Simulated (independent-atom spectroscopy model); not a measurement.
**Neutron scattering length density of ThB₂O₅**

Material: ThB₂O₅, density 6.244 g/cm³ (from a cell in the Crystallography Open Database). Calculated from tabulated bound coherent scattering lengths (real part) and cross sections, with absorption scaled as 1/v; nuclear scattering only.

Wavelength 1.798 Å.

- Scattering length density: 5.63 × 10⁻⁶ Å⁻²
- Absorption coefficient: 17.4 cm⁻¹
- Incoherent coefficient: 0.0383 cm⁻¹
- N × coherent cross section (no crystal structure): 0.469 cm⁻¹
- 1/e length, absorption and incoherent: 0.574 mm
- X-ray scattering length density at Cu Kα (rₑNΣf₁, Henke): 43.5 × 10⁻⁶ Å⁻²
